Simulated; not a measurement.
A starting guess for GaP:

```
CELL_PARAMETERS angstrom
      2.96264     0.00000     0.00000
      0.00000     2.96264     0.00000
      0.00000     0.00000     2.96264
ATOMIC_POSITIONS crystal
  Ga 0.00000 0.00000 0.00000
  P  0.50000 0.50000 0.50000
```

Question: What pressure does plane-wave PAW PBE find here?

Answer: 31.7 GPa.

Question: Cell and atoms are relaxed under the start's symmetry. What changes?

Answer: The volume grows by 26.8 % and the energy changes by -279 meV/atom; space group Pm-3m. Structure at the end of this first relaxation, on a coarse k-mesh:
```
CELL_PARAMETERS angstrom
      3.20690     0.00000     0.00000
      0.00000     3.20690     0.00000
      0.00000     0.00000     3.20690
ATOMIC_POSITIONS crystal
  Ga 0.00000 0.00000 0.00000
  P  0.50000 0.50000 0.50000
```

A made-up cell: these elements were put on the sites of a structure type; neither database checked (COD, Materials Project) lists it. It is not the phase usual at ambient conditions (space group No. 216). The cell was relaxed with PBE under the symmetry of its start; its stability against distortions is not shown here. Spin–orbit coupling is left out wherever it is not named.

Potentials: the later of the program's two PAW sets.
